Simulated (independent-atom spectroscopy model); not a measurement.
## K₃Th₂Cu₃S₇: electron-excited X-ray lines

Material: K₃Th₂Cu₃S₇, density 4.607 g/cm³ (from a DFT-relaxed cell). Calculated thin-foil intensities (RBEB ionisation, xraylib yields and rates) for an ideal detector. Only a fixed set of main lines is modelled (Kα, Kβ; from Sc Lℓ, Lη, Lα, Lβ1-4,6,15, Lγ1-3; from Gd Mα and Mβ, which are rough), and Siegbahn partners within 80 eV are merged at their weighted mean. Lines under 0.5 % are left out.

Conditions: 200 keV beam, spectrum up to 20 keV.

```csv
energy (keV),assignment,relative intensity
0.811,Cu Lℓ,2.9
0.831,Cu Lη,0.67
0.929,"Cu Lα1,2",45.9
0.949,Cu Lβ1,11.8
1.022,"Cu Lβ3,4",2.3
2.307,"S Kα1,2",100.0
2.464,"S Kβ1,3",6.2
2.996,"Th Mα1,2",56.2
3.147,Th Mβ,32.8
3.313,"K Kα1,2",45.7
3.590,"K Kβ1,3",5.3
8.041,"Cu Kα1,2",43.8
8.905,"Cu Kβ1,3",5.9
11.118,Th Lℓ,1.6
12.809,Th Lα2,2.8
12.968,Th Lα1,24.3
15.619,"Th Lβ2,15",5.6
15.641,Th Lβ4,1.2
16.202,Th Lβ1,8.7
16.426,Th Lβ3,1.1
18.980,Th Lγ1,1.9
```
